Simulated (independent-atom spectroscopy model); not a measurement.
## PrIn: ion backscattering

Material: PrIn, density 7.166 g/cm³ (from a DFT-relaxed cell). Calculated for a thin film: kinematic factor at the mean atomic weight, Rutherford cross section in the laboratory frame with L'Ecuyer screening, area = atoms × cross section. Energy loss, isotope splitting and nuclear resonances are left out, resolution is ideal, and atoms about as light as the ion give no peak.

Conditions: 2 MeV ⁴He ions, scattering angle 165°.

```
energy (keV)  assignment  relative intensity  kinematic factor  cross section (b/sr)
        1744          In                69.1            0.8719                  3.18
        1789          Pr               100.0            0.8943                  4.61
```

Task: How do the shares of the listed intensity compare with the atomic fractions?

Result: Pr: 59.1 % of the intensity, 50.0 % of the atoms; In: 40.9 % of the intensity, 50.0 % of the atoms. The Rutherford cross section grows roughly as Z².
